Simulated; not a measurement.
Input file for the program:

Input:
```yaml
crystal:
  lattice:
    - [5.037136845, 0.0, 0.0]
    - [-2.5185684225, 4.3622884701, 0.0]
    - [0.0, 0.0, 8.1320533571]
  atoms:
    - { symbol: Sr, position: [0.0, 0.0, 0.75] }
    - { symbol: Sr, position: [0.0, 0.0, 0.25] }
    - { symbol: In, position: [0.3333333333, 0.6666666667, 0.9529664456] }
    - { symbol: In, position: [0.6666666667, 0.3333333333, 0.0470335544] }
    - { symbol: In, position: [0.6666666667, 0.3333333333, 0.4529664456] }
    - { symbol: In, position: [0.3333333333, 0.6666666667, 0.5470335544] }
kpoints:
  mp_grid: { grid: [10, 10, 5] }
hamiltonian:
  xc: r2scan
  pseudopotentials: { kind: paw }
scf:
  occupations: { method: gaussian, width: 0.1 }
relax:
  f_tol: 0.01
  max_steps: 60
  cell: { stress_tol: 0.008 }
output: { eigenvalues: true }
```

Output (shortened):

```
Pseudopotential: Sr, paw, valence charge 10
Pseudopotential: In, paw, valence charge 13
Functional definition: r2SCAN
Crystal: 6 atoms, lattice volume = 178.689 Å³
Basis set: ecut = 500 eV, 4547 PW (Γ), exchange–correlation on 160×160×240 points (64 copies of the dense FFT grid, shifted against one another)
Bands: 44, of which v1, the nominal top of the filled ones, is band 36 counted from 1 (35 counted from 0)
Symmetry: 24 space group operations
Space group: P63/mmc (ITA 194), of the structure as read, at distance tolerance 5.6e-5 Å
k-points: 42 of 500
SCF iter   1: F=—  HF=-29561.137041 eV  |F-HF|=—  |Δ(HF+E_count)|=         —  Δρ=6.13e-3  dr2=6.36e-2  dr2_τ=2.81e-2  ethr=1.77e-3  ⟨swp⟩=10.6  Hψ=10122  notcnv=0
preconditioner: auto → Kerker (q_TF=auto, 2.345 Å⁻¹)
SCF iter   2: F=—  HF=-29561.252150 eV  |F-HF|=—  |Δ(HF+E_count)|=   1.15e-1  Δρ=2.99e-3  dr2=2.52e-2  dr2_τ=4.85e-4  ethr=8.83e-5  ⟨swp⟩=2.0  Hψ=3859  notcnv=0  defer=89
preconditioner: auto → Resta (q_TF=auto, 2.345 Å⁻¹)
SCF iter   3: F=—  HF=-29561.247229 eV  |F-HF|=—  |Δ(HF+E_count)|=   4.92e-3  Δρ=6.19e-4  dr2=1.24e-3  dr2_τ=1.31e-4  ethr=3.50e-5  ⟨swp⟩=2.9  Hψ=3275  notcnv=0  defer=89
SCF iter   4: F=—  HF=-29561.247358 eV  |F-HF|=—  |Δ(HF+E_count)|=   1.29e-4  Δρ=1.54e-4  dr2=4.70e-5  dr2_τ=2.63e-6  ethr=1.72e-6  ⟨swp⟩=2.0  Hψ=3385  notcnv=0  defer=89
SCF iter   5: F=—  HF=-29561.247456 eV  |F-HF|=—  |Δ(HF+E_count)|=   9.72e-5  Δρ=2.80e-5  dr2=1.44e-6  dr2_τ=2.78e-7  ethr=6.53e-8  ⟨swp⟩=2.0  Hψ=3295  notcnv=0  defer=89
SCF iter   6: F=—  HF=-29561.247456 eV  |F-HF|=—  |Δ(HF+E_count)|=   5.25e-7  Δρ=9.38e-6  dr2=1.34e-7  dr2_τ=3.05e-8  ethr=1.39e-10  ⟨swp⟩=13.7  Hψ=11016  notcnv=0
SCF iter   7: F=-29561.247456 eV  HF=-29561.247456 eV  |F-HF|=2.72e-9  |Δ(HF+E_count)|=   1.83e-8  Δρ=2.17e-6  dr2=1.26e-8  dr2_τ=9.97e-10  ethr=1.39e-10  ⟨swp⟩=5.0  Hψ=6655  notcnv=0
SCF 1 converged in 7 iterations: F = -29561.247456 eV  dr2 = 1.26e-8
relax step   1: F+E_penalty+E_count = -29561.24745610 eV  Δ(F+E_penalty+E_count) = +0.000e0 eV  max|allowed force component| = 4.954e-3 eV/Å  Δτ_max = 0.0000 Å  P = +0.003 GPa  Ω = 178.689 Å³  (7 SCF iters, dr2 threshold 1.00e-7 eV, accepted)
Crystal: 6 atoms, lattice volume = 178.717 Å³
iter 1 solved again at ethr=9.26e-9 eV; its pass at ethr=3.10e-3 eV (dr2=6.67e-6 eV) is discarded
SCF iter   1: F=—  HF=-29561.247391 eV  |F-HF|=—  |Δ(HF+E_count)|=         —  Δρ=3.87e-5  dr2=1.66e-6  dr2_τ=7.20e-5  ethr=9.26e-9  ⟨swp⟩=3.1  Hψ=10410  notcnv=0
preconditioner: auto → Resta (q_TF=auto, 2.345 Å⁻¹)
SCF iter   2: F=—  HF=-29561.247496 eV  |F-HF|=—  |Δ(HF+E_count)|=   1.05e-4  Δρ=3.00e-5  dr2=1.32e-6  dr2_τ=4.18e-8  ethr=2.30e-9  ⟨swp⟩=3.0  Hψ=3692  notcnv=0
SCF iter   3: F=—  HF=-29561.247496 eV  |F-HF|=—  |Δ(HF+E_count)|=   1.31e-7  Δρ=1.52e-5  dr2=2.79e-7  dr2_τ=7.89e-9  ethr=1.83e-9  ⟨swp⟩=2.0  Hψ=2055  notcnv=0
SCF iter   4: F=—  HF=-29561.247496 eV  |F-HF|=—  |Δ(HF+E_count)|=   1.14e-7  Δρ=1.74e-6  dr2=7.55e-9  dr2_τ=2.31e-10  ethr=3.88e-10  ⟨swp⟩=3.0  Hψ=3382  notcnv=0
SCF iter   5: F=-29561.247496 eV  HF=-29561.247496 eV  |F-HF|=2.51e-10  |Δ(HF+E_count)|=  2.44e-10  Δρ=4.86e-7  dr2=6.65e-10  dr2_τ=3.63e-11  ethr=7.80e-12  ⟨swp⟩=6.7  Hψ=7683  notcnv=0
SCF 2 converged in 5 iterations: F = -29561.247496 eV  dr2 = 6.65e-10
relax step   2: F+E_penalty+E_count = -29561.24749639 eV  Δ(F+E_penalty+E_count) = -4.029e-5 eV  max|allowed force component| = 2.535e-3 eV/Å  Δτ_max = 0.0007 Å  P = +0.005 GPa  Ω = 178.717 Å³  energy of the carried Pulay correction = -3.062e-6 eV  (5 SCF …
Crystal: 6 atoms, lattice volume = 178.763 Å³
iter 1 solved again at ethr=3.01e-9 eV; its pass at ethr=3.10e-3 eV (dr2=2.17e-6 eV) is discarded
SCF iter   1: F=—  HF=-29561.247410 eV  |F-HF|=—  |Δ(HF+E_count)|=         —  Δρ=3.85e-5  dr2=2.14e-6  dr2_τ=7.58e-5  ethr=3.01e-9  ⟨swp⟩=3.3  Hψ=10388  notcnv=0
preconditioner: auto → Resta (q_TF=auto, 2.345 Å⁻¹)
SCF iter   2: F=—  HF=-29561.247496 eV  |F-HF|=—  |Δ(HF+E_count)|=   8.63e-5  Δρ=3.04e-5  dr2=1.56e-6  dr2_τ=5.39e-8  ethr=2.98e-9  ⟨swp⟩=3.0  Hψ=3687  notcnv=0
SCF iter   3: F=—  HF=-29561.247496 eV  |F-HF|=—  |Δ(HF+E_count)|=   1.23e-8  Δρ=2.14e-5  dr2=6.65e-7  dr2_τ=6.68e-9  ethr=2.17e-9  ⟨swp⟩=1.0  Hψ=1848  notcnv=0
SCF iter   4: F=—  HF=-29561.247496 eV  |F-HF|=—  |Δ(HF+E_count)|=   1.01e-7  Δρ=3.82e-6  dr2=4.14e-8  dr2_τ=4.29e-10  ethr=9.24e-10  ⟨swp⟩=2.0  Hψ=2898  notcnv=0
SCF iter   5: F=—  HF=-29561.247496 eV  |F-HF|=—  |Δ(HF+E_count)|=   6.68e-9  Δρ=1.12e-6  dr2=4.67e-9  dr2_τ=5.96e-11  ethr=5.75e-11  ⟨swp⟩=3.0  Hψ=3018  notcnv=0
SCF iter   6: F=-29561.247496 eV  HF=-29561.247496 eV  |F-HF|=5.46e-11  |Δ(HF+E_count)|=  9.17e-10  Δρ=1.94e-7  dr2=1.08e-10  dr2_τ=3.26e-12  ethr=1.00e-12  ⟨swp⟩=3.3  Hψ=7956  notcnv=0
SCF 3 converged in 6 iterations: F = -29561.247496 eV  dr2 = 1.08e-10
relax step   3: F+E_penalty+E_count = -29561.24749646 eV  Δ(F+E_penalty+E_count) = -6.539e-8 eV  max|allowed force component| = 1.406e-3 eV/Å  Δτ_max = 0.0009 Å  P = -0.004 GPa  Ω = 178.763 Å³  energy of the carried Pulay correction = -6.964e-6 eV  (6 SCF …
Crystal: 6 atoms, lattice volume = 178.763 Å³
iter 1 solved again at ethr=1.34e-7 eV; its pass at ethr=3.10e-3 eV (dr2=9.68e-5 eV) is discarded
SCF iter   1: F=—  HF=-29561.247427 eV  |F-HF|=—  |Δ(HF+E_count)|=         —  Δρ=1.16e-6  dr2=4.56e-10  dr2_τ=2.15e-9  ethr=1.34e-7  ⟨swp⟩=4.1  Hψ=15787  notcnv=0
preconditioner: auto → Resta (q_TF=auto, 2.345 Å⁻¹)
SCF iter   2: F=—  HF=-29561.247503 eV  |F-HF|=—  |Δ(HF+E_count)|=   7.59e-5  Δρ=6.09e-7  dr2=1.02e-10  dr2_τ=1.02e-10  ethr=1.00e-12  ⟨swp⟩=4.4  Hψ=5476  notcnv=0
SCF iter   3: F=—  HF=-29561.247503 eV  |F-HF|=—  |Δ(HF+E_count)|=  3.13e-10  Δρ=2.00e-7  dr2=1.44e-11  dr2_τ=1.07e-11  ethr=1.00e-12  ⟨swp⟩=1.0  Hψ=1849  notcnv=0
SCF iter   4: F=-29561.247503 eV  HF=-29561.247503 eV  |F-HF|=7.28e-12  |Δ(HF+E_count)|=  2.91e-11  Δρ=1.99e-8  dr2=6.75e-13  dr2_τ=1.27e-13  ethr=1.00e-12  ⟨swp⟩=7.9  Hψ=10195  notcnv=0
SCF 4 converged in 4 iterations: F = -29561.247503 eV  dr2 = 6.75e-13
relax step   4: F+E_penalty+E_count = -29561.24750315 eV  Δ(F+E_penalty+E_count) = -6.695e-6 eV  max|allowed force component| = 1.404e-3 eV/Å  Δτ_max = 0.0000 Å  P = -0.004 GPa  Ω = 178.763 Å³  stress off target by 6.16e-3 GPa  SCF on the basis re-selected at …
basis re-selected at this cell: Δ(F+E_penalty+E_count) = -6.695e-6 eV, ΔP = +0.000 GPa vs the last step
the relaxation is at rest under the 24 symmetry operations that the run kept from its start: a minimum is not shown …
SCF converged after 4 iterations
Stability not checked: this state was not tested for a lower state beside it, because too few of the mixer's solves of this state at the end of the SCF gave a …
Free energy (F): -29561.247503 eV
Harris-Foulkes:  -29561.247503 eV  (|F-HF|=7.28e-12)
Internal energy: -29561.244425 eV  (E = F + TS)
E sigma→0 (E₀):  -29561.245964 eV
Entropy (-TS):   -0.003078 eV (-0.513 meV/atom)
Fermi energy:    9.392161 eV
--- Per-component energies (eV) ---
  E_band       = -364.726076
  E_kinetic    = 1462.920332
  E_local      = -6108.301963  (includes V_loc(G=0)·N_el)
  E_nonlocal   = 1866.653683
  E_hartree    = 2238.341464
  E_xc         = -1132.828166
  E_vxc        = -785.756142  (∫ρ·V_xc dr)
  E_paw        = -22163.260582  (= ΣΔE_a)
  E_vpaw       = -1326.260195  (= ΣTr[D̂ρ^β])
  E_aug_tail   = 0.000029  (compensation charges beyond the density's cutoff)
  E_vtau       = 49.335245  (kinetic-family band-sum trace: ∫τ·v_τ [+ j·A + Jᵃ·Aᵃ] dr)
  E_ewald      = -5728.339334
  E_core_change = 3.570110  (= ΣΔE_core)
  E_smearing   = -0.003078  (= −TS)
  E_closure    =  0.000000  (closes the sum)
  Σ components = -29561.247503   (vs F -29561.247503, Δ=0.00e0)
  [band-id]    e_kinetic+e_local+e_nonlocal+2·e_hartree+e_vxc+e_vpaw+e_augmentation_tail+e_vtau = -364.726082   (vs E_band -364.726076, Δ=-6.00e-6)
--- Forces (eV/Å), atoms counted from 1 ---
  atom   1  Sr     0.00000000     0.00000000     0.00000000
  atom   2  Sr     0.00000000     0.00000000     0.00000000
  atom   3  In     0.00000000     0.00000000    -0.00140378
  atom   4  In     0.00000000     0.00000000     0.00140378
  atom   5  In     0.00000000     0.00000000    -0.00140378
  atom   6  In     0.00000000     0.00000000     0.00140378
  max |Σ_I F_I| component: 2.66e-17 eV/Å
--- Stress (GPa, compression-positive) ---
       -0.006158       0.000000       0.000000
        0.000000      -0.006158       0.000000
        0.000000       0.000000       0.000356
  P = ⅓ Tr σ = -0.0040 GPa (-0.040 kbar)
--- Band table (eV; the first three rows and the last of 42) ---
  k-point 0: bands = ["-27.9660", "-27.9561", "-9.5377", "-9.3998", "-9.3998", "-9.3761", "-9.3761", "-9.3383", "-5.9611", "-5.9611", "-5.9590", "-5.9590", "-5.9325", "-5.9266", "-5.9266", "-5.8729", "-5.8729", "-5.7954", "-5.7538", "-5.6427", "-5.6427", …
  k-point 1: bands = ["-27.9650", "-27.9571", "-9.5192", "-9.3976", "-9.3976", "-9.3783", "-9.3783", "-9.3579", "-5.9619", "-5.9619", "-5.9610", "-5.9610", "-5.9239", "-5.9199", "-5.9199", "-5.8773", "-5.8773", "-5.8247", "-5.7237", "-5.6417", "-5.6417", …
  k-point 2: bands = ["-27.9626", "-27.9595", "-9.4702", "-9.4086", "-9.3916", "-9.3916", "-9.3843", "-9.3843", "-5.9632", "-5.9632", "-5.9631", "-5.9631", "-5.9051", "-5.9051", "-5.9000", "-5.8892", "-5.8892", "-5.8650", "-5.6812", "-5.6434", "-5.6385", …
  k-point 41: bands = ["-27.9613", "-27.9583", "-9.4616", "-9.4188", "-9.4115", "-9.4106", "-9.4049", "-9.4042", "-6.0766", "-6.0677", "-5.9767", "-5.9728", "-5.9278", "-5.9191", "-5.8477", "-5.8225", "-5.7870", "-5.7832", "-5.7499", "-5.7488", "-5.6986", …
--- Relaxed structure (3 steps of the walk, 3 accepted, 1 SCFs on fresh bases) ---
  F+E_penalty+E_count = -29561.24750315 eV   max|allowed force component| = 1.404e-3 eV/Å   (the final SCF, on the basis selected at the relaxed cell)
  cell:  # Å, volume = 178.7626 Å³
    - [5.03560323952812, 0.0, 0.0]
    - [-2.51780161976406, 4.360960328810568, 0.0]
    - [0.0, 0.0, 8.140350409122851]
  atoms:
    - { symbol: Sr, position: [0.0, 0.0, 0.75] }
    - { symbol: Sr, position: [0.0, 0.0, 0.25] }
    - { symbol: In, position: [0.3333333333333333, 0.6666666666666666, 0.9531675490997815] }
    - { symbol: In, position: [0.6666666666666666, 0.3333333333333333, 0.046832450900218495] }
    - { symbol: In, position: [0.6666666666666666, 0.3333333333333333, 0.45316754909978146] }
    - { symbol: In, position: [0.3333333333333333, 0.6666666666666666, 0.5468324509002184] }
```

Cost: around 4 core-minutes (rough) on shared cores.

Space group P6_3/mmc. The first step of the workflow began from a Materials Project structure, measured or hypothetical; the Crystallography Open Database copy checked does not list it. Its standing as an ambient phase is unchecked. The r²SCAN relaxation kept the symmetry of its start; its stability against distortions is not shown here. Scalar-relativistic: spin–orbit coupling is off unless named, which matters more the heavier the elements.

Potentials: the later of the program's two PAW sets.

The program is a plane-wave DFT code.
